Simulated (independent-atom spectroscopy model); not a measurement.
# Simulated characterisation of Li₅NCl₂

Density 1.85 g/cm³ (from a DFT-relaxed cell); formula mass 120 g/mol; mass fractions Li 29.0 %, N 11.7 %, Cl 59.3 %.

**X-ray fluorescence.** Calculated with the Sherman equation for a thick sample under monochromatic light: primary fluorescence only, ideal detector. Only a fixed set of main lines is modelled (Kα, Kβ; from Sc Lℓ, Lη, Lα, Lβ1-4,6,15, Lγ1-3; from Gd Mα and Mβ, which are rough), and Siegbahn partners within 80 eV are merged at their weighted mean. Lines under 1 keV or 0.3 % are left out.

Conditions: 30 keV photons, incidence 30°, take-off 60° from the surface.

| energy (keV) | assignment | relative intensity | depth (μm) |
| --- | --- | --- | --- |
| 2.622 | Cl Kα1,2 | 100.0 | 29 |
| 2.816 | Cl Kβ1,3 | 9.8 | 36 |

The depth is the 1/e sampling depth of each line in this geometry.

**Photoelectron survey.** Simulated without chemical shifts from Dirac-Slater cross sections, dipole angular factors and TPP-2M paths; analyser transmission is flat. The TPP-2M gap parameter is set to 0, which shortens the paths if the solid is an insulator. At this photon energy non-dipole terms are ignored and TPP-2M is extrapolated. Listed are full shells bound by more than 14 eV, with kinetic energy above 150 eV and area above 1 % of the strongest (a doublet is listed only if both partners pass the cuts on binding and kinetic energy, and then whole if its stronger partner passes 1 %); Auger lines and the 2s levels of N, O and F are left out, and shallow levels are bands in real solids.

Conditions: photon energy 9251.7 eV, 54.7° between source and analyser.

```csv
binding energy (eV),assignment,relative intensity
200.0,Cl 2p3/2,1.4
202.0,Cl 2p1/2,0.73
270.0,Cl 2s,9.1
401.6,N 1s,1.7
2822.0,Cl 1s,100.0
```

**Electron mean free paths.** Calculated: TPP-2M for λ, Dirac partial waves of free atoms for elastic scattering, and the effective attenuation length L = λ(1 − 0.738 ω), ω being the single-scattering albedo. The TPP-2M gap parameter is set to 0, which shortens the paths if the solid is an insulator. Both formulas are extrapolated above 2 keV.

TPP-2M valence count per formula unit: 24; free-electron plasmon energy 17.5 eV.

```tsv
energy (eV)	inelastic λ (nm)	elastic (nm)	transport (nm)	albedo	attenuation length (nm)
200	0.777	0.703	2.54	0.234	0.642
278	0.957	0.888	3.87	0.198	0.817
300	1.01	0.937	4.26	0.191	0.865
603	1.66	1.55	11.2	0.129	1.50
1000	2.45	2.26	23.7	0.094	2.28
2000	4.26	3.87	69.5	0.058	4.08
5000	9.13	8.20	312	0.028	8.94
8000	13.6	12.3	699	0.019	13.4
```

**Electron-excited X-ray lines.** Calculated thin-foil intensities (RBEB ionisation, xraylib yields and rates) for an ideal detector. Only a fixed set of main lines is modelled (Kα, Kβ; from Sc Lℓ, Lη, Lα, Lβ1-4,6,15, Lγ1-3; from Gd Mα and Mβ, which are rough), and Siegbahn partners within 80 eV are merged at their weighted mean. Lines under 0.5 % are left out.

Conditions: 100 keV beam, spectrum up to 20 keV.

| energy (keV) | assignment | relative intensity |
| --- | --- | --- |
| 0.392 | N Kα1,2 | 24.7 |
| 2.622 | Cl Kα1,2 | 100.0 |
| 2.816 | Cl Kβ1,3 | 8.1 |
